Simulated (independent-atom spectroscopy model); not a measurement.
Simulated for a thin foil from relativistic binary-encounter-Bethe cross sections with tabulated yields, Coster-Kronig feeding and branching; no absorption or detector response. Only a fixed set of main lines is modelled (Kα, Kβ; from Sc Lℓ, Lη, Lα, Lβ1-4,6,15, Lγ1-3; from Gd Mα and Mβ, which are rough), and Siegbahn partners within 80 eV are merged at their weighted mean. Lines under 0.5 % are left out. Conditions: 80 keV beam, spectrum up to 20 keV.

Q: Which composition gives this spectrum?

```
energy (keV)  relative intensity
       1.740                49.6
       1.836                 1.4
       2.253                 3.8
       2.382                 1.1
       2.558               100.0
       2.683                36.1
       2.755                 8.2
       2.763                0.68
       2.836                 5.5
       2.965                 2.0
       3.181                 1.4
      19.150                 9.0
      19.279                17.1
```

In this model the signal per atom, relative to the largest, is 0.826 for the peak at 1.740, 1.00 for the peak at 2.558.

A. Si₃Ru₂
B. Si₂Ru
C. Si₃Ru₅
D. Si₂Ru₇

A: C. Assignments: 1.740 Si Kα1,2, 1.836 Si Kβ1,3, 2.253 Ru Lℓ, 2.382 Ru Lη, 2.558 Ru Lα1,2, 2.683 Ru Lβ1, 2.755 Ru Lβ3,4, 2.763 Ru Lβ6, 2.836 Ru Lβ2,15, 2.965 Ru Lγ1, 3.181 Ru Lγ2,3, 19.150 Ru Kα2, 19.279 Ru Kα1. Intensity over signal per atom gives Si 49.6/0.826 ≈ 60, Ru 100.0/1.00 ≈ 100, in the ratio 3 : 5.
